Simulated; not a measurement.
Bi₂SO₂:
```yaml
crystal:
  lattice:
    - [3.94070, 0.00000, 0.00000]
    - [-1.97035, 3.41275, 0.00000]
    - [0.00000, 0.00000, 6.76172]
  atoms:
    - { symbol: Bi, position: [0.66667, 0.33333, 0.77695] }
    - { symbol: Bi, position: [0.33333, 0.66667, 0.22305] }
    - { symbol: S, position: [0.00000, 0.00000, 0.50000] }
    - { symbol: O, position: [0.66667, 0.33333, 0.12193] }
    - { symbol: O, position: [0.33333, 0.66667, 0.87807] }
```

Relaxed with PBEsol. Special points in fractions of this cell's reciprocal vectors: Γ (0.000, 0.000, 0.000); M (0.500, 0.000, 0.000); K (0.333, 0.333, 0.000); A (0.000, 0.000, 0.500); L (0.500, 0.000, 0.500); H (0.333, 0.333, 0.500).

Problem. List the band energies nearest the valence-band maximum at these points for PBEsol with spin–orbit coupling (plane waves, PAW).

Solution. In eV from the valence-band maximum; about four levels below and three above (degenerate sets whole), none deeper than 8.9 eV; points with the same levels are listed once.

```
k                    below                above
-  -----------------------  -------------------
Γ    -0.87 -0.87 0.00 0.00  2.06 2.06 2.54 2.54
M  -1.21 -1.21 -0.01 -0.01  2.36 2.36 3.75 3.75
K  -0.57 -0.57 -0.49 -0.49  2.16 2.16 2.99 2.99
A  -0.85 -0.85 -0.08 -0.08  1.16 1.16 2.91 2.91
L  -1.05 -1.05 -0.58 -0.58  1.33 1.33 4.03 4.03
H  -0.65 -0.65 -0.62 -0.62  2.87 2.87 3.43 3.43
```

Space group P-3m1. The start of the workflow was typed in or built on a structure type; neither database checked (COD, Materials Project) lists it. Whether it is the stable phase at ambient conditions was not checked. The cell was relaxed with PBEsol under the symmetry of its start; its stability against distortions is not shown here. The volume moved by 33 % from the start of the relaxation.

Potentials: the earlier of the program's two PAW sets. The files were generated under PBE; for other functionals the program regenerates the frozen cores, and for LDA and PBEsol the local potential too.
